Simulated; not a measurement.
Mg in space group P6/mmm (No. 191; Mg on 1a, Mg on 2d) under volume change, PBEsol in a plane-wave PAW code, shape and atoms relaxed at each volume.

```csv
V (Å³/atom),E − E(relaxed) (meV/atom),P (GPa)
20.735,24.0,4.05
21.418,10.1,2.49
22.102,2.4,1.15
22.785,0.0,0.00
23.469,2.2,-0.99
24.152,8.3,-1.84
24.836,17.7,-2.58
```

Question: What does a third-order Birch–Murnaghan fit give for V₀, B₀ and B′?

Answer: V₀ = 22.79 Å³/atom, B₀ = 35.5 GPa, B′ = 4.0.

The cell is a constructed one: a structure type filled with these elements; the Crystallography Open Database copy checked does not list it. It is not the phase usual at ambient conditions (space group No. 194). The PBEsol relaxation kept the symmetry of its start. At this level the phase is dynamically unstable (imaginary phonons).

Potentials: the earlier of the program's two PAW sets. The files were generated under PBE; for other functionals the program regenerates the frozen cores, and for LDA and PBEsol the local potential too.
